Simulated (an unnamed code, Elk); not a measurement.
# LaIn (Pm-3m): two all-electron programs compared

```
CELL_PARAMETERS angstrom
3.95408 0.00000 0.00000
0.00000 3.95408 0.00000
0.00000 0.00000 3.95408
ATOMIC_POSITIONS crystal
La 0.50000 0.50000 0.50000
In 0.00000 0.00000 0.00000
```

Cell and positions are as listed in the database, not relaxed. Both programs use PBEsol, scalar-relativistic bands, a 8×8×8 mesh for the density and a 12×12×12 mesh for the levels. Elk 11.2.3 with local patches: APW+lo, RKmax 7.5, extra and conduction local orbitals on the fine mesh. The unnamed code: LAPW with a basis error target of 1 meV/atom.

Q: How do the interband spectra along x compare, as means of ε₂ over windows of 3 eV (independent particles; Gaussian lines of σ = 0.15 eV in the unnamed code, Lorentzian lines of half width 0.11 eV in Elk)?

A: 

```
window (eV)   Elk  unnamed  unnamed/Elk
     3 to 6  6.82    6.82        1.00
     6 to 9  1.92    1.83        0.95
    9 to 12  0.55    0.51        0.93
   12 to 15  0.32    0.29        0.89
   15 to 18  1.12    1.14        1.02
```

Lorentzian tails move some weight between windows, most of all next to a gap or a strong peak.

Caveats: filled d bands lie too high at this level, so their transitions start too early; these sums move with the mesh, by several per cent and more for small sheets; Fermi surface not resolved by the mesh.

Wall time with 2 atoms in the input: PBEsol band structure in the unnamed code, 91 s on one thread of Intel Xeon Platinum 8488C (Sapphire Rapids). The hosts were shared with other jobs. The unnamed code was a development build.
